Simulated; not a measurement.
Re$_{2}$C (space group P6_3/mmc)

```yaml
crystal:
  lattice:
    - [2.83377, 0.00000, 0.00000]
    - [-1.41689, 2.45412, 0.00000]
    - [0.00000, 0.00000, 9.82813]
  atoms:
    - { symbol: Re, position: [0.33333, 0.66667, 0.60845] }
    - { symbol: Re, position: [0.66667, 0.33333, 0.39155] }
    - { symbol: Re, position: [0.66667, 0.33333, 0.10845] }
    - { symbol: Re, position: [0.33333, 0.66667, 0.89155] }
    - { symbol: C, position: [0.33333, 0.66667, 0.25000] }
    - { symbol: C, position: [0.66667, 0.33333, 0.75000] }
```

E(V) scan at fixed shape, V₀ the volume above. The atoms relax within the cell's symmetry.

The numbers are results of PBEsol (plane waves to 420 eV, PAW, scalar-relativistic), not measurements. k mesh 19×19×5 (Γ-centred), Fermi-Dirac smearing 0.05 eV. Energies are smeared free energies. With the shape held, the modulus is that of even scaling; a crystal free to change shape is softer. Re2C is run without spin polarisation. Re2C was relaxed with its symmetry unable to fall. Spin-orbit coupling is left out, though Re is heavy. This structure of Re2C comes from the Materials Project and wasn't matched to a measured cell, so whether it has been observed is unchecked. ΔE is measured from the relaxed starting cell. The last digit holds for this mesh only.

```json
[
 {"V (Å³/atom)": "10.708", "ΔE (meV/atom)": "61.6"},
 {"V (Å³/atom)": "10.822", "ΔE (meV/atom)": "42.0"},
 {"V (Å³/atom)": "10.936", "ΔE (meV/atom)": "26.4"},
 {"V (Å³/atom)": "11.050", "ΔE (meV/atom)": "14.6"},
 {"V (Å³/atom)": "11.164", "ΔE (meV/atom)": "6.3"},
 {"V (Å³/atom)": "11.278", "ΔE (meV/atom)": "1.6"},
 {"V (Å³/atom)": "11.391", "ΔE (meV/atom)": "0.0"},
 {"V (Å³/atom)": "11.505", "ΔE (meV/atom)": "1.5"},
 {"V (Å³/atom)": "11.619", "ΔE (meV/atom)": "5.9"},
 {"V (Å³/atom)": "11.733", "ΔE (meV/atom)": "13.0"},
 {"V (Å³/atom)": "11.847", "ΔE (meV/atom)": "22.8"},
 {"V (Å³/atom)": "11.961", "ΔE (meV/atom)": "35.0"},
 {"V (Å³/atom)": "12.075", "ΔE (meV/atom)": "49.5"}
]
```

Problem. What is the fitted pressure derivative B₀′?

Solution. 4.5.

Problem. What bulk modulus at fixed cell shape B₀ follows from a third-order Birch-Murnaghan fit?

Solution. 430 GPa.

(A scan under strain: stresses follow from slopes of the energy per volume, elastic moduli from its curvatures.)
